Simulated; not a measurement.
MgS (rock salt)

```
MgS
1.0
    0.00000     2.61486     2.61486
    2.61486     0.00000     2.61486
    2.61486     2.61486     0.00000
Mg S
1 1
Cartesian
  2.61486   2.61486   2.61486
  0.00000   0.00000   0.00000
```

This relaxed cell (volume V₀) is scaled evenly in all directions, its shape held. Symmetry pins the atoms to their sites.

Level of theory: PBE (plane waves to 420 eV, PAW, scalar-relativistic). k mesh 11×11×11 (Γ-centred), Fermi-Dirac smearing 0.05 eV. The energy includes the smearing's −TS. Compression counts positive. MgS was relaxed with its symmetry unable to fall. The relaxation of MgS began in P3_121 and ended in this group. ΔE is measured from the relaxed starting cell.

```csv
V (Å³/atom),ΔE (meV/atom)
16.091,49.3
16.538,withheld
16.985,11.3
17.432,2.7
17.879,0.0
18.326,2.5
18.773,9.5
19.220,20.5
19.667,35.1
```

### Question
Fit a third-order Birch-Murnaghan form (E₀, V₀, B₀, B₀′ free) to the given rows and predict ΔE at V = 16.538.

### Answer
Least squares on the 8 given rows: ΔE = E₀ + (9V₀B₀/16)·y²·[2 + (B₀′ − 4)y], y = (V₀/V)^(2/3) − 1, with V₀ = 17.880 Å³/atom, B₀ = 73.91 GPa (160.2 GPa = 1 eV/Å³; the term in eV is multiplied by 1000), B₀′ = 4.05, E₀ = 0.02 meV/atom; root-mean-square residual 0.02 meV/atom. At 16.538 the fit gives 26.5 meV/atom; the calculation gives 26.5 meV/atom, the same to the digits shown. For the pressure the fit gives 6.75 GPa against the computed 6.76 GPa.

(Under strain, the slope of the energy per volume gives the stress and its curvature an elastic modulus.)
